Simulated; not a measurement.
ZnO:
```
CELL_PARAMETERS angstrom
      0.00000     2.10640     2.10640
      2.10640     0.00000     2.10640
      2.10640     2.10640     0.00000
ATOMIC_POSITIONS crystal
  Zn 0.50000 0.50000 0.50000
  O  0.00000 0.00000 0.00000
```

Relaxed with plane-wave PAW LDA. Indices refer to the conventional cell of Fm-3m, a = b = c = 4.2128 Å, α = β = γ = 90.00°.

Simulate the powder diffraction pattern (Cu Kα, λ = 1.54184 Å; lines above 1 %) up to 2θ = 90°.

Simulated powder pattern, Cu Kα, λ = 1.54184 Å (kinematic, ideal powder, no thermal factors, no anomalous dispersion; the 30 strongest lines at most, above 1 %, up to 2θ = 90°):

```
2θ (°)  d (Å)  I/Imax (%)    hkl
------  -----  ----------  -----
36.96   2.432          82  (111)
42.94   2.106         100  (200)
62.34   1.489          59  (220)
74.73   1.270          32  (311)
78.68   1.216          19  (222)
```

This is a known high-pressure phase of the composition, computed here at zero pressure and temperature. The LDA relaxation kept the symmetry of its start; phonons on a q-mesh show no instability.

Potentials: the later of the program's two PAW sets.
